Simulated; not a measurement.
TiW₂C₂O₂:
```
CELL_PARAMETERS angstrom
      2.92622     0.00000     0.00000
     -1.46311     2.53418     0.00000
      0.00000     0.00000    41.00000
ATOMIC_POSITIONS crystal
  O  0.66667 0.33333 0.40751
  W  0.33333 0.66667 0.43679
  C  0.66667 0.33333 0.46852
  Ti 0.00000 0.00000 0.50000
  C  0.33333 0.66667 0.53148
  W  0.66667 0.33333 0.56321
  O  0.33333 0.66667 0.59249
```
The layer is periodic in x and y and isolated along z.

Relaxed with r²SCAN+D4. r²SCAN+D4 (plane waves, PAW) gives no gap.

Problem. What gap does HSE06 give on the same cell (PAW)?

Solution. It stays without a gap at the points solved. The hybrid was solved on a coarser mesh and at special points; its gap is the smallest among all of these. On such a mesh it can open a false gap in a semimetal.

```json
[
 {"k": "Γ", "v1 r²SCAN+D4": "0.00", "c1 r²SCAN+D4": "0.00", "v1 HSE06": "0.00", "c1 HSE06": "0.00"},
 {"k": "M", "v1 r²SCAN+D4": "-0.83", "c1 r²SCAN+D4": "0.93", "v1 HSE06": "…", "c1 HSE06": "…"},
 {"k": "K", "v1 r²SCAN+D4": "-0.77", "c1 r²SCAN+D4": "1.62", "v1 HSE06": "…", "c1 HSE06": "…"}
]
```

Problem. Top valence (v1) and lowest conduction level (c1) in eV from each method's valence maximum (which need not be a listed point): supply the withheld HSE06 values.

Solution. 
- M, v1 HSE06: -1.20
- M, c1 HSE06: 1.13
- K, v1 HSE06: -1.09
- K, c1 HSE06: 1.76

Cost on shared cores: the r²SCAN+D4 run (SCF on a 24×24×1 mesh, then bands and DOS) about 6 core-minutes (a rough figure), the HSE06 run (SCF on 9×9×1, then a few points) very roughly 9 core-minutes; the tasks are unlike.

Space group P-3m1 (ordered double-metal MXene-type). The layer was typed in or built on a layer type; whether it exists free-standing was not checked. Symmetry was held in the r²SCAN+D4 relaxation; whether a distortion lowers the energy is not shown. The run is not spin-polarised. No Hubbard U is applied. Without spin polarisation and U, an open-shell compound can come out a false metal. Scalar-relativistic: spin–orbit coupling is off unless named, which matters more the heavier the elements.

Potentials: the later of the program's two PAW sets.
